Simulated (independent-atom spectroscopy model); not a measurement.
X-ray reflectivity of HfO₂ / Si

Calculated: specular X-ray reflectivity by Parratt recursion with Névot-Croce roughness and Henke factors; no beam divergence or background; θ is the grazing angle of incidence, not 2θ. Photon energy 8047.8 eV; layers from the top.

```
layer  density (g/cm³)  thickness (nm)  roughness of its top (nm)
 HfO₂             9.45            23.7                       0.56
   Si             2.33       substrate                       0.23
```

```tsv
θ (°)	log₁₀ R
0.09	-0.01
0.13	-0.02
0.17	-0.03
0.21	-0.04
0.25	-0.05
0.29	-0.06
0.33	-0.09
0.37	-0.15
0.41	-0.47
0.45	-1.02
0.49	-0.95
0.53	-1.82
0.57	-1.64
0.61	-1.45
0.65	-1.92
0.69	-2.81
0.73	-2.02
0.77	-1.97
0.81	-2.49
0.85	-3.41
0.89	-2.48
0.93	-2.37
0.97	-2.77
1.01	-4.20
1.05	-3.00
1.09	-2.72
1.13	-2.95
1.17	-3.97
1.21	-3.67
1.25	-3.10
1.29	-3.13
1.33	-3.70
1.37	-4.97
1.41	-3.56
1.45	-3.37
1.49	-3.65
1.53	-4.87
1.57	-4.21
1.61	-3.70
1.65	-3.74
```

The reflectivity stays below one half from 0.41° on. Away from its ends the grid shows 8 minima deeper than 0.02 in log₁₀ R, and log₁₀ R is -3.7 at 1.65°.
